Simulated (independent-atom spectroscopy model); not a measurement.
**Electron backscattering and penetration of YTc₂**

Material: YTc₂, density 8.615 g/cm³ (from a cell in the Crystallography Open Database). Monte Carlo simulation with 6000 electron tracks, free-atom Dirac elastic cross sections and the Joy-Luo stopping power; no straggling, secondaries or channelling.

Input settings:

```yaml
task: "sem"
elements: ["Y", "Tc"]
counts: [1, 2]
density: 8.615   # g/cm^3
beam_energy: [2, 5, 20]   # keV
tilt: 45   # deg
```

Beam tilt 45° from the normal.

| beam (keV) | backscatter coefficient | mean exit energy / beam energy | depth holding 99 % of tracks (nm) | median deposition depth (nm) | radius holding 90 % of exits (nm) |
| --- | --- | --- | --- | --- | --- |
| 2 | 0.45 | 0.71 | 32 | 7.7 | 17 |
| 5 | 0.46 | 0.75 | 110 | 30 | 65 |
| 20 | 0.48 | 0.77 | 1000 | 280 | 590 |

Run: 0.88 s of CPU time on 1 thread of Intel(R) Xeon(R) Processor @ 2.60GHz (shared host), peak memory 0.87 GiB.
